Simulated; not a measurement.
The end point of a relaxation of InSb. Space group Fm-3m (No. 225), rock salt type. Method: r2SCAN (plane waves to 500 eV, PAW, scalar-relativistic).

```xyz
2
Lattice="0.0000 3.0452 3.0452 3.0452 0.0000 3.0452 3.0452 3.0452 0.0000" Properties=species:S:1:pos:R:3 pbc="T T T"
In     0.0000     0.0000     0.0000
Sb     3.0452     3.0452     3.0452
```

```yaml
volume_per_atom: 28.24 Å³
band_gap: zero (metallic)
Density of states at the Fermi level: about 0.69 states/eV/atom (0.05 eV Fermi–Dirac broadening, 13×13×13 k-mesh)
shortest_distances: In–Sb 3.05 Å
k-mesh: 13×13×13
```

Band energies at high-symmetry points (eV from the Fermi level; labels of this space group; no spin-orbit coupling), from −5 eV up to 2.4 eV:

| point | energies |
|---|---|
| Γ | -0.11 -0.11 -0.11 0.09 |
| X | -4.70 -3.27 -2.30 -2.30 |
| U | -4.19 -1.65 -0.32 |
| K | -4.19 -1.65 -0.32 |
| L | 0.32 0.32 |
| W | -3.74 -3.74 2.14 |

No spin polarisation in the result.

The run could not lose the symmetry of its start; a randomly shaken copy of 4 atoms returns to this structure.

The first start was generated by placing the elements on the sites of a structure type. Materials Project lists a structure of InSb in the same space group, Fm-3m (No. 225); the sites were not compared with it, nor with measured phases. Known forms of InSb include space group No. 216.
